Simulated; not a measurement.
Values for one crystal, relaxed and computed with HSE06 (plane waves, PAW); other levels are named.

- Volume per atom = 33.77 Å³
- Band gap = 3.28 eV (direct)
- Valence-band maximum = at Γ
- Pressure derivative B′ = 4.1
- Gap with spin–orbit coupling = 3.00 eV (at the special points and the edges found without it)
- Bulk modulus (Birch–Murnaghan fit) = 37.0 GPa
- Conduction-band minimum = at Γ

### Question
Which of these materials gives this?
A. MgSe, rock salt
B. MgS, P4_2/mmc (Mg on 2c, S on 2e)
C. BeTe, zinc blende
D. MgTe, P6_3mc (Pearson symbol hP12)

### Answer
D, MgTe, P6_3mc (Pearson symbol hP12)

A made-up cell: these elements were put on the sites of a structure type; the Crystallography Open Database files this formula in space group No. 186, but the cells were not matched. Whether it is the stable phase at ambient conditions was not checked. The HSE06 relaxation kept the symmetry of its start; whether a distortion lowers the energy is not shown. The hybrid was solved on a coarse mesh, the path and, where they were found, the r²SCAN edge points; its band edges are the extreme levels among these. Scalar-relativistic: spin–orbit coupling is off unless named, which matters more the heavier the elements.

Potentials: the later of the program's two PAW sets.
